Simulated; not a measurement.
Input:

Input:
```yaml
crystal:
  lattice:
    - [0.0, 1.8770667886, 1.8770667886]
    - [1.8770667886, 0.0, 1.8770667886]
    - [1.8770667886, 1.8770667886, 0.0]
  atoms:
    - { symbol: Rh, position: [0.0, 0.0, 0.0] }
kpoints:
  mp_grid: { grid: [19, 19, 19] }
  band_path:
    path:
      - [[0.0, 0.0, 0.0], [0.5, 0.0, 0.5], [0.625, 0.25, 0.625]]  # Γ-X-U
      - [[0.375, 0.375, 0.75], [0.0, 0.0, 0.0], [0.5, 0.5, 0.5], [0.5, 0.25, 0.75], [0.5, 0.0, 0.5]]  # K-Γ-L-W-X
    npoints: 18
basis: { xc_grid: 2 }
hamiltonian:
  xc: lda
  pseudopotentials: { paw: { folder: ./paw }, kind: paw }
scf:
  n_extra_bands: 8
  convergence: { dr2_threshold: 0.0000000001 }
  occupations: { method: gaussian, width: 0.1 }
checkpoint: { write: metal.run }
output:
  forces: true
  stress: true
  eigenvalues: true
  cutoff_correction: 700 eV
  dos:
    e_range: [-15.0, 12.0]
    de: 0.05
    nscf_kmesh: { grid: [28, 28, 28] }
    projected: { site_lists: { cell: [Rh] } }
```

Output (shortened):

```
Pseudopotential: Rh, paw, valence charge 17
Functional definition: SPW92
Crystal: 1 atoms, lattice volume = 13.227 Å³
Basis set: ecut = 420 eV, 259 PW (Γ), exchange–correlation on 36×36×36 points (8 copies of the dense FFT grid, shifted against one another)
Bands: 17, of which v1, the nominal top of the filled ones, is band 9 counted from 1 (8 counted from 0)
Symmetry: 48 space group operations
Space group: Fm-3m (ITA 225), of the structure as read, at distance tolerance 2.4e-5 Å
k-points: 220 of 6859
SCF iter   1: F=—  HF=-6279.301561 eV  |F-HF|=—  |Δ(HF+E_count)|=         —  Δρ=1.24e-1  dr2=1.83e0  ethr=3.10e-3  ⟨swp⟩=5.0  Hψ=18623  notcnv=0  defer=38
preconditioner: auto → none
SCF iter   2: F=—  HF=-6278.745946 eV  |F-HF|=—  |Δ(HF+E_count)|=   5.56e-1  Δρ=4.70e-2  dr2=1.62e-1  ethr=3.10e-3  ⟨swp⟩=2.7  Hψ=8367  notcnv=0  defer=692
SCF iter   3: F=—  HF=-6278.693386 eV  |F-HF|=—  |Δ(HF+E_count)|=   5.26e-2  Δρ=1.58e-2  dr2=9.21e-3  ethr=9.51e-4  ⟨swp⟩=2.7  Hψ=6396  notcnv=0  defer=692
SCF iter   4: F=—  HF=-6278.690904 eV  |F-HF|=—  |Δ(HF+E_count)|=   2.48e-3  Δρ=9.00e-4  dr2=6.92e-5  ethr=5.42e-5  ⟨swp⟩=1.9  Hψ=4070  notcnv=0  defer=692
SCF iter   5: F=—  HF=-6278.690896 eV  |F-HF|=—  |Δ(HF+E_count)|=   8.50e-6  Δρ=5.78e-5  dr2=3.43e-7  ethr=4.07e-7  ⟨swp⟩=2.5  Hψ=4494  notcnv=0  defer=692
SCF iter   6: F=—  HF=-6278.690898 eV  |F-HF|=—  |Δ(HF+E_count)|=   2.59e-6  Δρ=4.67e-6  dr2=2.26e-9  ethr=2.02e-9  ⟨swp⟩=2.0  Hψ=5347  notcnv=0  defer=692
SCF iter   7: F=-6278.690898 eV  HF=-6278.690898 eV  |F-HF|=2.73e-12  |Δ(HF+E_count)|=  3.38e-10  Δρ=1.34e-7  dr2=4.86e-13  ethr=1.00e-12  ⟨swp⟩=9.0  Hψ=16639  notcnv=0
SCF 1 converged in 7 iterations: F = -6278.690898 eV  dr2 = 4.86e-13
NSCF: frozen V_eff on 110 k-points
NSCF: frozen V_eff on 624 k-points
SCF converged after 7 iterations
Free energy (F): -6278.690898 eV
Harris-Foulkes:  -6278.690898 eV  (|F-HF|=2.73e-12)
Internal energy: -6278.684232 eV  (E = F + TS)
E sigma→0 (E₀):  -6278.687565 eV
Entropy (-TS):   -0.006667 eV (-6.667 meV/atom)
Estimated correction to a cutoff of 700 eV: -0.001841 eV
Fermi energy:    23.215828 eV
--- Per-component energies (eV) ---
  E_band       = -73.027141
  E_kinetic    = 539.011083
  E_local      = -1428.924950  (includes V_loc(G=0)·N_el)
  E_nonlocal   = 303.964929
  E_hartree    = 529.556568
  E_xc         = -201.390999
  E_vxc        = -253.798026  (∫ρ·V_xc dr)
  E_paw        = -3480.338779  (= ΣΔE_a)
  E_vpaw       = -292.393259  (= ΣTr[D̂ρ^β])
  E_aug_tail   = -0.000046  (compensation charges beyond the density's cutoff)
  E_ewald      = -2541.184519
  E_core_change = 0.622482  (= ΣΔE_core)
  E_smearing   = -0.006667  (= −TS)
  E_closure    = 0.000000  (closes the sum)
  Σ components = -6278.690898   (vs F -6278.690898, Δ=0.00e0)
  [band-id]    e_kinetic+e_local+e_nonlocal+2·e_hartree+e_vxc+e_vpaw+e_augmentation_tail = -73.027134   (vs E_band -73.027141, Δ=6.61e-6)
--- Forces (eV/Å), atoms counted from 1 ---
  atom   1  Rh     0.00000000     0.00000000     0.00000000
  max |Σ_I F_I| component: 0.0 eV/Å
--- Stress (GPa, compression-positive) ---
        0.000207       0.000000       0.000000
        0.000000       0.000207       0.000000
        0.000000       0.000000       0.000207
  P = ⅓ Tr σ = 0.0002 GPa (0.002 kbar)
--- Band table (eV; the first three rows and the last of 220) ---
  k-point 0: bands = ["-55.6390", "-23.1039", "-23.1039", "-23.1039", "14.8909", "19.9199", "19.9199", "19.9199", "22.1768", "22.1768", "38.9701", "44.4433", "44.4433", "44.4433", "50.6342", "56.0914", "56.0914"]
  k-point 1: bands = ["-55.6354", "-23.1276", "-23.1071", "-23.1071", "15.0069", "19.8666", "19.9669", "19.9669", "22.1496", "22.1496", "39.1434", "43.8579", "44.6153", "44.6153", "51.3008", "55.3212", "55.6976"]
  k-point 2: bands = ["-55.6249", "-23.1959", "-23.1163", "-23.1163", "15.3410", "19.7308", "20.0921", "20.0921", "22.0884", "22.0884", "39.6178", "42.5803", "45.1188", "45.1188", "52.1306", "54.4795", "54.5715"]
  k-point 219: bands = ["-55.4603", "-23.6771", "-23.6446", "-23.4162", "17.8873", "18.9323", "19.4030", "21.9512", "24.2357", "32.7939", "32.9319", "34.9882", "36.5156", "48.4308", "49.2330", "53.5795", "57.9459"]
```

Cost: about 18 core-seconds (a rough figure) on shared cores.

The cell was relaxed with LDA under the symmetry of its start. The run is not spin-polarised. Spin–orbit coupling is left out wherever it is not named.

Potentials: the earlier of the program's two PAW sets. The files were generated under PBE; for other functionals the program regenerates the frozen cores, and for LDA and PBEsol the local potential too.

The program is a plane-wave DFT code.
